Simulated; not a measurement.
Computed properties of FeBiO₃

FeBiO$_{3}$:
```yaml
crystal:
  lattice:
    - [4.77237, 2.99769, 0.00000]
    - [-4.77237, 2.99769, 0.00000]
    - [-3.53448, 0.00000, 4.60900]
  atoms:
    - { symbol: Bi, position: [0.61809, 0.11810, 0.25408] }
    - { symbol: Fe, position: [0.80019, 0.80019, 0.00000] }
    - { symbol: O, position: [0.02274, 0.95587, 0.29673] }
    - { symbol: O, position: [0.95587, 0.02274, 0.70327] }
    - { symbol: O, position: [0.47949, 0.97949, 0.80868] }
    - { symbol: Bi, position: [0.11810, 0.61809, 0.74592] }
    - { symbol: Fe, position: [0.30019, 0.30019, 0.50000] }
    - { symbol: O, position: [0.45587, 0.52275, 0.72985] }
    - { symbol: O, position: [0.52275, 0.45587, 0.27015] }
    - { symbol: O, position: [0.97949, 0.47949, 0.19132] }
```
The run is spin-polarised; directions of the spins, atom by atom: 0 ↑ 0 0 0 0 ↓ 0 0 0.

Space group Ima2 (No. 46); conventional cell a = 7.574 Å, b = 5.808 Å, c = 5.995 Å, α = β = γ = 90.00°.

Method: the unnamed program at the PBE level (PAW). Geometry: relaxed at this level of theory. Other levels are named where they apply.

### Cell and energy

```yaml
volume_per_atom: 13.19 Å³
density: 7.88 g/cm³
Formation energy from the elements (no fitted shifts): -1.19 eV/atom
```

### Electronic structure

```yaml
band_gap: 1.05 eV (indirect)
valence_band_maximum: off the standard path, at k = (0.167, -0.167, -0.417) in fractions of the reciprocal vectors
conduction_band_minimum: at V2 (k = 0.000, 0.500, 0.000 in fractions of the reciprocal vectors) (2 equivalent valleys)
smallest_direct_gap_on_the_standard_path: 1.13 eV
hole_effective_mass: 1.3, 1.8, 2.1 mₑ (principal values)
```

### Magnetism

```yaml
magnetic_order: antiferromagnetic
net_moment: 0.00 μB per atom
```

The start of the workflow was typed in or built on a structure type; neither database checked (COD, Materials Project) lists it. It is not the phase usual at ambient conditions (space group No. 161). Symmetry was held in the PBE relaxation, as lowered by the spin order; whether a distortion lowers the energy is not shown. Magnetic state: antiferromagnetic, chosen from 3 collinear starts compared on coarse meshes (ties went to the first, and starts can fall back to one state), not a proven ground state. No Hubbard U is applied. Point labels and valley counts follow the cell and symmetry of the run, lower than the named group. The references are the lowest solids computed at this level, not always the standard phases (solids in place of the gases). Spin–orbit coupling is left out wherever it is not named.

Potentials: the earlier of the program's two PAW sets.
